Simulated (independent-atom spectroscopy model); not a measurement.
**CaAlF₅: photoelectron survey**

Material: CaAlF₅, density 2.937 g/cm³ (from a cell in the Crystallography Open Database). Simulated survey. Each area is atoms × Dirac-Hartree-Slater cross section × dipole angular factor (unpolarised light) × TPP-2M mean free path, with flat transmission and tabulated elemental binding energies, so there are no chemical shifts. The TPP-2M gap parameter is set to 0, which shortens the paths if the solid is an insulator. At this photon energy non-dipole terms are ignored and TPP-2M is extrapolated. Listed are full shells bound by more than 14 eV, with kinetic energy above 150 eV and area above 1 % of the strongest (a doublet is listed only if both partners pass the cuts on binding and kinetic energy, and then whole if its stronger partner passes 1 %); Auger lines and the 2s levels of N, O and F are left out, and shallow levels are bands in real solids.

Input settings:

```yaml
task: "xps"
elements: ["Ca", "Al", "F"]
counts: [1, 1, 5]
density: 2.937   # g/cm^3
photon_energy: 5414.7   # eV
source_analyser_angle: 90   # deg
valence_electrons: 40
tpp_gap_parameter: 0.0   # eV
```

Conditions: photon energy 5414.7 eV, 90° between source and analyser.

Peaks as binding energy (eV) (assignment, relative intensity): 44.3 (Ca 3s, 2.6), 117.8 (Al 2s, 3.9), 346.2 (Ca 2p3/2, 5.5), 349.7 (Ca 2p1/2, 2.9), 438.4 (Ca 2s, 18.8), 685.4 (F 1s, 70.2), 1559.0 (Al 1s, 50.4), 4038.5 (Ca 1s, 100.0).

Q: How do the shares of the listed intensity compare with the atomic fractions?

A: Ca: 51.1 % of the intensity, 14.3 % of the atoms; F: 27.6 % of the intensity, 71.4 % of the atoms; Al: 21.3 % of the intensity, 14.3 % of the atoms. Subshell cross sections and mean free paths differ from peak to peak.
